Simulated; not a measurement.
Given:

SiC:
Space group F-43m (No. 216); a = 4.357 Å, b = 4.357 Å, c = 4.357 Å, α = 90.00°, β = 90.00°, γ = 90.00°

```csv
atom,site,symmetry,x,y,z
Si,4c,-43m,0.2500,0.2500,0.2500
C,4a,-43m,0.0000,0.0000,0.0000
```
(The calculation used a cell of 2 atoms; values per cell refer to that cell.)

This is the PBEsol-relaxed structure.

### Question
All from plane-wave PAW PBEsol, unless another level is named. Predict the Born charges (a third of the trace).

### Answer
Si +2.72, C -2.72 e.

### Question
Next, the largest static χ(2) component?

### Answer
24 pm/V.

### Question
What about the electronic dielectric constant ε∞ (DFPT)?

### Answer
7.06.

Symmetry was held in the PBEsol relaxation.

Potentials: the earlier of the program's two PAW sets. The files were generated under PBE; for other functionals the program regenerates the frozen cores, and for LDA and PBEsol the local potential too.
